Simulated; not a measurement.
Starting cell, CrCuO2 (delafossite type, space group R-3m):

```xyz
4
Lattice="1.4819 0.8556 5.6401 -1.4819 0.8556 5.6401 0.0000 -1.7111 5.6401" Properties=species:S:1:pos:R:3 pbc="T T T"
Cu     0.0000     0.0000     0.0000
Cr     0.0000     0.0000     8.4602
O      0.0000     0.0000     1.8295
O      0.0000     0.0000    15.0910
```

In each cell atom 3 (O, nearest neighbour Cu at 1.829 Å; its periodic images, 2.96 Å or more away, move with it) moves by s·(1.000, 0.000, 0.000) (along Cartesian x), the rest being held.

These are PBEsol (plane waves to 420 eV, PAW, scalar-relativistic) values and carry that method's errors. k mesh 10×10×10 (Γ-centred), Fermi-Dirac smearing 0.05 eV. E stands for the smeared free energy. Compression counts positive. F∥ is the force on the atom along that direction. F⊥ is the part of the force across the line. CrCuO2 is run spin-polarised and with no Hubbard U. CrCuO2 was relaxed with its symmetry unable to fall. Relaxed CrCuO2 ends ferromagnetic. Other magnetic orders were not checked, so this need not be the ground state. ΔE is measured from the undisplaced structure.

| s (Å) | ΔE (meV/cell) | P (GPa) | |F⊥| (eV/Å) | F∥ (eV/Å) |
|---|---|---|---|---|
| -0.550 | 1736 | 15.3 | 7.008 | 6.324 |
| -0.440 | 1104 | 9.7 | 4.424 | 5.131 |
| -0.330 | 612 | 5.4 | 2.435 | 3.793 |
| -0.220 | 268 | 2.4 | 1.062 | 2.471 |
| -0.110 | 66 | 0.6 | 0.262 | 1.212 |
| 0.000 | 0 | 0.0 | 0.000 | 0.000 |
| 0.110 | 66 | 0.6 | 0.262 | -1.212 |
| 0.220 | 268 | 2.4 | 1.062 | -2.471 |
| 0.330 | 612 | 5.4 | 2.435 | -3.793 |
| 0.440 | 1104 | 9.7 | 4.424 | -5.131 |
| 0.550 | 1736 | 15.3 | 7.008 | -6.324 |

Derived quantities:

- Energy at s = 0.550 Å: 1736 meV/cell
- Force along the line at s = -0.550 Å: 6.32 eV/Å
- Symmetry of the curve: even: the same for both signs
- Shape of the curve: a single well with its minimum at or next to zero displacement
- Force constant k = d²E/ds² at s = 0 (finite differences): 11.0 eV/Å²
- Harmonic estimate at the end of the scan: ½ks² = 1657 meV/cell against the computed 1736 meV/cell, so the well is close to harmonic there

(For displaced atoms, the force is minus the slope of the energy, and its curvature is a force constant, which sets phonon frequencies.)
